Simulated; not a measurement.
**O started in the widest void in β-Si3N4, 43 atoms, charge 0**

Theory: DFT, PBEsol, PAW, plane waves.

Command:

```sh
dft run in.yaml --threads 2 --pin off --max-ram 30400MiB --runs-dir r --events-out ev --progress --plain --backend cuda --devices 0, --max-vram 18GiB
```

The input less its lattice and atoms:

```yaml
crystal:
  symmetry: { detect: false }
kpoints:
  mp_grid: { grid: [1, 1, 1], shift: [0.25, 0.25, 0.25] }
hamiltonian:
  xc: pbesol
scf:
  occupations: { method: fermi_dirac, width: 0.01 }
relax:
  f_tol: 0.03
  max_steps: 80
  escape_saddle: false
  adjacent_minimum: "off"
output:
  forces: true
  eigenvalues: true
  populations: true
```

Start:

```
Si N O
1.0
     7.62472    0.00000    0.00000
    -3.81236    6.60320    0.00000
     0.00000    0.00000    8.73130
Si N O
18 24 1
Direct
  0.17213 0.76366 0.08268
  0.17519 0.77039 0.41951
  0.17812 0.76340 0.75219
  0.23376 0.41063 0.08349
  0.23522 0.40647 0.41388
  0.23507 0.40657 0.75050
  0.59032 0.82375 0.08216
  0.59698 0.83231 0.41485
  0.58894 0.82718 0.75001
  0.82742 0.23417 0.24747
  0.82547 0.23290 0.58428
  0.82998 0.23579 0.91949
  0.76394 0.59280 0.24840
  0.76770 0.59321 0.58860
  0.76375 0.58874 0.92099
  0.40604 0.17412 0.25363
  0.40103 0.17058 0.58725
  0.39909 0.17234 0.92103
  0.33516 0.66490 0.08511
  0.33019 0.66089 0.41880
  0.33151 0.66842 0.74802
  0.66867 0.33656 0.24884
  0.66548 0.33293 0.58239
  0.66750 0.33680 0.91393
  0.32807 0.02528 0.08266
  0.33647 0.03020 0.41640
  0.32800 0.02865 0.74961
  0.97333 0.30257 0.08099
  0.97197 0.30078 0.41571
  0.96947 0.29594 0.74790
  0.70346 0.67451 0.08152
  0.69969 0.67226 0.41517
  0.69773 0.66476 0.74641
  0.67125 0.96706 0.24988
  0.66680 0.96626 0.58226
  0.67077 0.97206 0.92163
  0.03354 0.69835 0.24934
  0.02785 0.70111 0.58725
  0.02799 0.70194 0.92118
  0.29982 0.32958 0.25376
  0.29920 0.32456 0.58184
  0.29670 0.32248 0.91368
  0.06341 0.06728 0.44364
```

Steps:

| step | energy less the first (eV) | largest force component (eV/Å) |
| --- | --- | --- |
| start | 0.000 | 2.926 |
| 1 | -1.221 | 1.637 |
| 2 | -2.065 | 1.688 |
| 3 | -2.519 | 1.748 |
| 4 | -3.076 | 1.490 |
| 5 | -3.165 | 2.344 |
| 6 | -3.305 | 0.553 |
| 7 | -3.342 | 0.167 |
| 8 | -3.346 | 0.126 |
| 9 | -3.348 | 0.026 |
| 10 | -3.348 | 0.026 |

A structure on the way, about -3.16 eV from the start:

```
Si N O
1.0
     7.62472    0.00000    0.00000
    -3.81236    6.60320    0.00000
     0.00000    0.00000    8.73130
Si N O
18 24 1
Direct
  0.17242 0.76549 0.08440
  0.17403 0.76539 0.41754
  0.17197 0.76551 0.75088
  0.23797 0.40861 0.08385
  0.24017 0.39385 0.41756
  0.23785 0.40901 0.75182
  0.59186 0.82331 0.08349
  0.58914 0.81919 0.41780
  0.59193 0.82313 0.75201
  0.81949 0.22351 0.24378
  0.81958 0.22368 0.59218
  0.82845 0.23112 0.91781
  0.76600 0.59120 0.25088
  0.76607 0.59138 0.58423
  0.76836 0.59312 0.91761
  0.40730 0.17308 0.25026
  0.40738 0.17302 0.58435
  0.40731 0.17299 0.91744
  0.33230 0.66651 0.08207
  0.32861 0.65820 0.41760
  0.33243 0.66665 0.75368
  0.66915 0.33090 0.25104
  0.66933 0.33117 0.58415
  0.66862 0.33207 0.91768
  0.32828 0.02864 0.08423
  0.32720 0.02982 0.41762
  0.32774 0.02861 0.75087
  0.97386 0.29521 0.08455
  0.96414 0.27776 0.41802
  0.97408 0.29575 0.75149
  0.70252 0.67172 0.08388
  0.69766 0.66556 0.41777
  0.70281 0.67202 0.75176
  0.66011 0.96508 0.25046
  0.66060 0.96520 0.58519
  0.66868 0.96921 0.91753
  0.02728 0.69245 0.25134
  0.02749 0.69177 0.58384
  0.02857 0.69659 0.91757
  0.32903 0.35168 0.24523
  0.32878 0.35192 0.58983
  0.30521 0.33235 0.91784
  0.02247 0.13171 0.41516
```

End:

```
Si N O
1.0
     7.62472    0.00000    0.00000
    -3.81236    6.60320    0.00000
     0.00000    0.00000    8.73130
Si N O
18 24 1
Direct
  0.17296 0.76463 0.08430
  0.17516 0.76322 0.41763
  0.17298 0.76464 0.75099
  0.23751 0.40721 0.08405
  0.23647 0.38869 0.41765
  0.23742 0.40718 0.75138
  0.59180 0.82361 0.08347
  0.58839 0.81996 0.41766
  0.59184 0.82361 0.75189
  0.81791 0.22587 0.24342
  0.81781 0.22587 0.59197
  0.82890 0.23134 0.91769
  0.76763 0.59427 0.25084
  0.76772 0.59434 0.58431
  0.76861 0.59342 0.91758
  0.40822 0.17232 0.24972
  0.40810 0.17228 0.58551
  0.40766 0.17240 0.91762
  0.33244 0.66510 0.08238
  0.32808 0.65464 0.41766
  0.33245 0.66511 0.75296
  0.66871 0.33372 0.24989
  0.66865 0.33376 0.58523
  0.66910 0.33250 0.91758
  0.32972 0.02763 0.08395
  0.33182 0.02849 0.41761
  0.32970 0.02760 0.75131
  0.97347 0.29524 0.08453
  0.95880 0.28554 0.41779
  0.97338 0.29528 0.75094
  0.70338 0.67296 0.08363
  0.70037 0.66955 0.41762
  0.70350 0.67306 0.75159
  0.66004 0.96611 0.25029
  0.66010 0.96609 0.58503
  0.66812 0.96942 0.91768
  0.02903 0.69449 0.25133
  0.02909 0.69449 0.58386
  0.02916 0.69656 0.91760
  0.32479 0.34632 0.24535
  0.32436 0.34599 0.58998
  0.30421 0.33032 0.91766
  0.02463 0.13030 0.41719
```

Self-consistency was reached.

Time: 19 s of wall time on one NVIDIA H100 with 2 processor threads, on a host shared with other runs; peak host memory 1.2 GiB.

(1) How much energy did the relaxation gain, and which atom moved most?

The one k point has no symmetry partners, which can distort the end along one axis.

Answers

(1) 3.35 eV in 10 steps, from a start with small random displacements (neighbours that lie too close to an added atom are first pushed off); atom 43 (O) moved 0.72 Å, the median atom 0.05 Å (drift of the whole cell removed).
